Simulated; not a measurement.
Relaxed IrO2 (rutile):

```
IrO2
1.0
    4.52931     0.00000     0.00000
    0.00000     4.52931     0.00000
    0.00000     0.00000     3.17991
Ir O
2 4
Cartesian
  0.00000   0.00000   0.00000
  2.26466   2.26466   1.58996
  1.39702   1.39702   0.00000
  3.66168   0.86763   1.58996
  0.86763   3.66168   1.58996
  3.13229   3.13229   0.00000
```

In this cell atom 1 (Ir, nearest neighbour O at 1.976 Å; its periodic images, 3.2 Å or more away, move with it) is moved by u·(1.000, 0.000, 0.000) + v·(0.000, 1.000, 0.000); the rest is frozen.

Computed with PBE (plane waves to 420 eV, PAW, scalar-relativistic). k mesh 8×8×12 (Γ-centred), Fermi-Dirac smearing 0.05 eV. Points where atoms come too close for the PAW data are left out (x in tables, blank in figures). With partly filled bands, energies and forces of such displacements shift with the k mesh and the smearing. Fu and Fv are the components of the force on the atom. IrO2 is run without spin polarisation and with no Hubbard U. IrO2 was relaxed with its symmetry unable to fall. Spin-orbit coupling is left out, though Ir is heavy. The PAW data are the program's earlier set. The last digit holds for this mesh only.

Changes of Fv (eV/Å) from the point u = 0.000 Å, v = 0.000 Å when one coordinate moves alone (two changes are said to add if the coupling is within 5 % of the smaller one, nearly so within 20 %):

```
point                      change
-------------------------  ------
u = 0.000 Å, v = -0.300 Å   9.811
u = 0.000 Å, v = -0.200 Å   6.760
u = 0.000 Å, v = -0.100 Å   3.446
u = -0.300 Å, v = 0.000 Å   0.041
u = -0.200 Å, v = 0.000 Å  -0.317
u = -0.100 Å, v = 0.000 Å  -0.254
u = 0.100 Å, v = 0.000 Å    0.254
u = 0.200 Å, v = 0.000 Å    0.317
u = 0.300 Å, v = 0.000 Å   -0.041
u = 0.000 Å, v = 0.100 Å   -3.446
u = 0.000 Å, v = 0.200 Å   -6.760
u = 0.000 Å, v = 0.300 Å   -9.811
```

Q: What is the change at u = -0.100 Å, v = 0.200 Å, where both move, and how far is it from the sum?

A: The sum of the single changes is -0.254 + (-6.760) = -7.014; the calculation gives -6.871, so the coupling contributes 0.143 (over 20 % of the smaller single change, not additive).

Q: Do the two effects add at u = 0.200 Å, v = -0.100 Å? Give the computed change.

A: The sum of the single changes is 0.317 + (3.446) = 3.763; the calculation gives 4.083, so the coupling contributes 0.320 (over 20 % of the smaller single change, not additive).

Q: What is the change at u = -0.100 Å, v = -0.100 Å, where both move, and how far is it from the sum?

A: The sum of the single changes is -0.254 + (3.446) = 3.192; the calculation gives 3.426, so the coupling contributes 0.234 (over 20 % of the smaller single change, not additive).

(For displaced atoms, the force is minus the slope of the energy, and its curvature is a force constant, which sets phonon frequencies.)
